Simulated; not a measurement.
BaSi in space group Cmcm (No. 63; Ba on 4c, Si on 4c), DFT-r²SCAN with PAW potentials, all energies at zero smearing, with the estimated change up to a 700 eV cutoff added, with one set of potentials and settings (totals compare only within such a set). Cell of 4 atoms (2 Ba, 2 Si): -13209.178 eV.

| element | reference phase | E (eV/atom) |
|---|---|---|
| Ba | Im-3m, 1 atoms in the cell | -5964.4614 |
| Si | Fd-3m, 2 atoms in the cell | -639.0667 |

Formation energy per atom, worked out: (-13209.178 − 2×(-5964.4614) − 2×(-639.0667))/4 = -0.531 eV/atom (-51 kJ per mol of atoms), at 0 K, without zero-point energy or fitted corrections.

The workflow started from a Materials Project entry (that database holds measured and hypothetical structures alike); the Crystallography Open Database files this formula in space group No. 63, but the cells were not matched. Its standing as an ambient phase is unchecked. The cell was relaxed with r²SCAN under the symmetry of its start; whether a distortion lowers the energy is not shown. The references are the lowest solids computed at this level, not always the standard phases. Scalar-relativistic: spin–orbit coupling is off unless named, which matters more the heavier the elements.

Potentials: the later of the program's two PAW sets.
